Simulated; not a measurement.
Input file for the program:

Input:
```yaml
crystal:
  lattice:
    - [4.2373426812, 0.0, 0.0]
    - [-2.1186713406, 3.6696464064, 0.0]
    - [0.0, 0.0, 26.0]
  periodic: [true, true, false]
  atoms:
    - { symbol: Au, position: [0.3333333333, 0.6666666667, 0.5] }
    - { symbol: Au, position: [0.6666666667, 0.3333333333, 0.5] }
kpoints:
  mp_grid: { grid: [18, 18, 1] }
hamiltonian:
  xc: r2scan
  dispersion: d4
  pseudopotentials: { kind: paw }
scf:
  occupations: { method: gaussian, width: 0.1 }
relax:
  f_tol: 0.005
  max_steps: 150
output:
  eigenvalues: true
  stress: true
  write_potential: true
  volumetric_format: []
```

Output (shortened):

```
WARN output.stress: scf.convergence.dr2_threshold = 1e-7 eV (the SCF's general default) is looser than the 2e-10 eV advised for a printed stress (1e-10 eV for …
Pseudopotential: Au, paw, valence charge 19
Functional definition: r2SCAN
Crystal: 2 atoms, lattice volume = 404.288 Å³
Basis set: ecut = 500 eV, 10301 PW (Γ), exchange–correlation on 128×128×768 points (64 copies of the dense FFT grid, shifted against one another)
Bands: 23, of which v1, the nominal top of the filled ones, is band 19 counted from 1 (18 counted from 0)
Symmetry: 24 space group operations
Space group: P6/mmm (ITA 191), of the structure as read, at distance tolerance 7.4e-5 Å
k-points: 37 of 324
SCF iter   1: F=—  HF=-26324.736491 eV  |F-HF|=—  |Δ(HF+E_count)|=         —  Δρ=3.91e-3  dr2=7.30e-2  dr2_τ=3.08e-2  ethr=1.77e-3  ⟨swp⟩=13.6  Hψ=6413  notcnv=0
preconditioner: auto → LDOS
SCF iter   2: F=—  HF=-26324.805425 eV  |F-HF|=—  |Δ(HF+E_count)|=   6.89e-2  Δρ=6.69e-3  dr2=2.05e-1  dr2_τ=1.68e-2  ethr=1.92e-4  ⟨swp⟩=3.7  Hψ=2537  notcnv=0  recentre
preconditioner: auto → Resta (q_TF=auto, 1.840 Å⁻¹)
SCF iter   3: F=—  HF=-26324.747292 eV  |F-HF|=—  |Δ(HF+E_count)|=   5.81e-2  Δρ=8.09e-4  dr2=1.33e-3  dr2_τ=1.87e-4  ethr=1.92e-4  ⟨swp⟩=3.4  Hψ=2031  notcnv=0
SCF iter   4: F=—  HF=-26324.748588 eV  |F-HF|=—  |Δ(HF+E_count)|=   1.30e-3  Δρ=5.12e-4  dr2=1.04e-3  dr2_τ=9.50e-5  ethr=3.50e-6  ⟨swp⟩=3.5  Hψ=2294  notcnv=0
SCF iter   5: F=—  HF=-26324.748636 eV  |F-HF|=—  |Δ(HF+E_count)|=   4.81e-5  Δρ=1.53e-4  dr2=8.13e-5  dr2_τ=4.13e-6  ethr=2.73e-6  ⟨swp⟩=2.9  Hψ=1601  notcnv=0
SCF iter   6: F=—  HF=-26324.748915 eV  |F-HF|=—  |Δ(HF+E_count)|=   2.80e-4  Δρ=2.58e-5  dr2=1.18e-6  dr2_τ=1.06e-6  ethr=2.14e-7  ⟨swp⟩=3.0  Hψ=1842  notcnv=0
SCF iter   7: F=—  HF=-26324.748922 eV  |F-HF|=—  |Δ(HF+E_count)|=   6.18e-6  Δρ=1.15e-5  dr2=4.21e-7  dr2_τ=1.31e-8  ethr=3.10e-9  ⟨swp⟩=3.8  Hψ=2310  notcnv=0
SCF iter   8: F=-26324.748922 eV  HF=-26324.748922 eV  |F-HF|=5.09e-10  |Δ(HF+E_count)|=   4.67e-7  Δρ=4.85e-6  dr2=7.72e-8  dr2_τ=5.94e-9  ethr=2.63e-10  ⟨swp⟩=21.1  Hψ=9919  notcnv=0
SCF 1 converged in 8 iterations: F = -26324.748922 eV  dr2 = 7.72e-8
relax step   1: F+E_penalty+E_count = -26324.74892201 eV  Δ(F+E_penalty+E_count) = +0.000e0 eV  max|allowed force component| = 2.405e-16 eV/Å  Δτ_max = 0.0000 Å  (8 SCF iters, accepted)
Crystal: 2 atoms, lattice volume = 404.288 Å³
iter 1 solved again at ethr=2.02e-10 eV; its pass at ethr=3.10e-3 eV (dr2=7.66e-8 eV) is discarded
SCF iter   1: F=—  HF=-26324.748922 eV  |F-HF|=—  |Δ(HF+E_count)|=         —  Δρ=4.85e-6  dr2=7.70e-8  dr2_τ=5.93e-9  ethr=2.02e-10  ⟨swp⟩=1.0  Hψ=3615  notcnv=0
preconditioner: auto → LDOS
SCF iter   2: F=—  HF=-26324.748922 eV  |F-HF|=—  |Δ(HF+E_count)|=   6.59e-8  Δρ=5.67e-6  dr2=1.45e-7  dr2_τ=1.38e-8  ethr=2.02e-10  ⟨swp⟩=18.3  Hψ=9027  notcnv=0
SCF iter   3: F=-26324.748922 eV  HF=-26324.748922 eV  |F-HF|=1.10e-9  |Δ(HF+E_count)|=   3.87e-8  Δρ=8.78e-7  dr2=2.70e-9  dr2_τ=2.32e-10  ethr=2.02e-10  ⟨swp⟩=11.5  Hψ=7827  notcnv=0
SCF 2 converged in 3 iterations: F = -26324.748922 eV  dr2 = 2.70e-9
WARN: The output density's exchange-correlation potential varies sharply where the density is thin …
the relaxation is at rest under the 24 symmetry operations that the run kept from its start: a minimum is not shown …
SCF converged after 3 iterations
Free energy (F): -26324.748922 eV
Harris-Foulkes:  -26324.748922 eV  (|F-HF|=1.10e-9)
Internal energy: -26324.747904 eV  (E = F + TS)
E sigma→0 (E₀):  -26324.748413 eV
Entropy (-TS):   -0.001018 eV (-0.509 meV/atom)
Fermi energy:    -5.797722 eV
--- Per-component energies (eV) ---
  E_band       = -1410.802379
  E_kinetic    = 1213.602595
  E_local      = -54619.058942  (includes V_loc(G=0)·N_el)
  E_nonlocal   = 149.751806
  E_hartree    = 26583.725997
  E_xc         = -435.361910
  E_vxc        = -614.036224  (∫ρ·V_xc dr)
  E_paw        = -19462.450332  (= ΣΔE_a)
  E_vpaw       = -751.671512  (= ΣTr[D̂ρ^β])
  E_aug_tail   = 0.001432  (compensation charges beyond the density's cutoff)
  E_vtau       = 43.161280  (kinetic-family band-sum trace: ∫τ·v_τ [+ j·A + Jᵃ·Aᵃ] dr)
  E_ewald      = 20245.511743
  E_disp       = -0.117646  (pairwise vdW)
  E_core_change = -0.352647  (= ΣΔE_core)
  E_smearing   = -0.001018  (= −TS)
  E_closure    =  0.000000  (closes the sum)
  Σ components = -26324.748922   (vs F -26324.748922, Δ=0.00e0)
  [band-id]    e_kinetic+e_local+e_nonlocal+2·e_hartree+e_vxc+e_vpaw+e_augmentation_tail+e_vtau = -1410.797570   (vs E_band -1410.802379, Δ=4.81e-3)
--- Forces (eV/Å), atoms counted from 1 ---
  atom   1  Au     0.00000000     0.00000000     0.00000000
  atom   2  Au     0.00000000     0.00000000     0.00000000
  max |Σ_I F_I| component: 0.00e0 eV/Å
--- 2D stress c σ (N/m, compression-positive) ---
        4.540577       0.000000       0.000000
        0.000000       4.540577       0.000000
        0.000000       0.000000       0.000000
  P = ½ c Tr σ = 4.5406 N/m
--- Band table (eV; the first three rows and the last of 37) ---
  k-point 0: bands = ["-112.5321", "-112.4588", "-63.7817", "-63.7817", "-63.2747", "-63.2747", "-63.1054", "-62.9924", "-12.3370", "-9.9959", "-9.9959", "-9.8569", "-9.8569", "-9.3681", "-9.3681", "-8.9303", "-7.5989", "-7.5989", "-7.4905", "-3.5592", …
  k-point 1: bands = ["-112.5316", "-112.4592", "-63.7828", "-63.7788", "-63.2777", "-63.2735", "-63.1046", "-62.9932", "-12.3061", "-10.1153", "-10.1123", "-9.8677", "-9.8520", "-9.2550", "-9.2228", "-8.9147", "-7.6281", "-7.5852", "-7.4980", "-3.4928", …
  k-point 2: bands = ["-112.5301", "-112.4607", "-63.7861", "-63.7702", "-63.2866", "-63.2700", "-63.1023", "-62.9954", "-12.2165", "-10.3431", "-10.3351", "-9.8982", "-9.8382", "-9.0318", "-8.9267", "-8.8670", "-7.7082", "-7.5466", "-7.5193", "-3.3012", …
  k-point 36: bands = ["-112.4955", "-112.4955", "-63.8358", "-63.5301", "-63.5301", "-63.2183", "-63.0490", "-63.0490", "-12.0102", "-10.9327", "-10.9327", "-10.3822", "-8.9977", "-8.9977", "-8.1386", "-8.1386", "-7.0248", "-5.8558", "-5.8558", "-5.7952", …
  ° read free of the cell's end (the report's vacuum.weakly_bound_levels)
--- Relaxed structure (1 steps of the walk, 1 accepted, 0 SCFs on fresh bases) ---
  F+E_penalty+E_count = -26324.74892201 eV   max|allowed force component| = 2.405e-16 eV/Å
  cell:  # Å, volume = 404.2883 Å³
    - [4.237342681165783, 0.0, 0.0]
    - [-2.1186713405828916, 3.669646406429633, 0.0]
    - [0.0, 0.0, 26.0]
  atoms:
    - { symbol: Au, position: [0.3333333333333333, 0.6666666666666666, 0.49999999999999994] }
    - { symbol: Au, position: [0.6666666666666666, 0.3333333333333333, 0.49999999999999994] }
```

Cost: roughly 110 core-seconds on shared cores.

This run is a variant of the relaxed cell: strain -4 % along x, -4 % along y, atoms relaxed.

The layer was typed in or built on a layer type; whether it exists free-standing was not checked. It is flat by the symmetry kept. The strained cell keeps its size and symmetry.

Potentials: the later of the program's two PAW sets.

The program is a plane-wave DFT code.
